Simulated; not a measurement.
AlN (rock salt, Fm-3m) at seven volumes, PBEsol (plane waves, PAW), scaled uniformly. One row is withheld.

| V (Å³/atom) | P (GPa) | gap on the k-mesh (eV) |
|---|---|---|
| 7.530 | 29.84 | 4.96 |
| 7.778 | 18.37 | 5.02 |
| 8.026 | 8.50 | 4.84 |
| 8.275 | -0.01 | 4.55 |
| 8.523 | ? | ? |
| 8.771 | -13.64 | 4.00 |
| 9.019 | -19.07 | 3.75 |

Q: Fit the shown pressures and predict the withheld one.

A: P = (3/2)B₀(x^(7/2) − x^(5/2))[1 + (3/4)(B′ − 4)(x − 1)] with x = (V₀/V)^(2/3). Least squares on the six rows gives V₀ = 8.275 Å³/atom, B₀ = 263 GPa, B′ = 3.96. At V = 8.523, x = 0.9805 and P = -7.33 GPa. The run itself gave -7.33 GPa.

Q: Do the same for the gap.

A: A parabola in y = ln(V/V₀) gives E_g = 4.60 + (-7.5)y + (-34)y² eV; at y = 0.0295 that is 4.35 eV. The run gave 4.27 eV, so one smooth curve does not hold; the edges may move to other bands or points.

This is a known high-pressure phase of the composition, relaxed here at zero pressure and then scaled to the other volumes, all without temperature. The PBEsol relaxation kept the symmetry of its start; phonons on a q-mesh show no instability.

Potentials: the later of the program's two PAW sets.
